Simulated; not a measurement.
According to r²SCAN (plane waves, PAW), In$_{2}$Pt in the fluorite or antifluorite type structure (Fm-3m) relaxes to a = 6.406 Å. Pt has 8 nearest neighbours from 2.77 Å (cubic). Its formation energy from the elements is -0.61 eV/atom, with no fitted shifts.

Electronic character: metallic (no gap).

The workflow started from a Materials Project entry (that database holds measured and hypothetical structures alike); the Crystallography Open Database files this formula in space group No. 225, but the cells were not matched. Whether it is the stable phase at ambient conditions was not checked. Symmetry was held in the r²SCAN relaxation; whether a distortion lowers the energy is not shown. The run is not spin-polarised. The references are the lowest solids computed at this level, not always the standard phases. Scalar-relativistic: spin–orbit coupling is off unless named, which matters more the heavier the elements.

Potentials: the later of the program's two PAW sets.
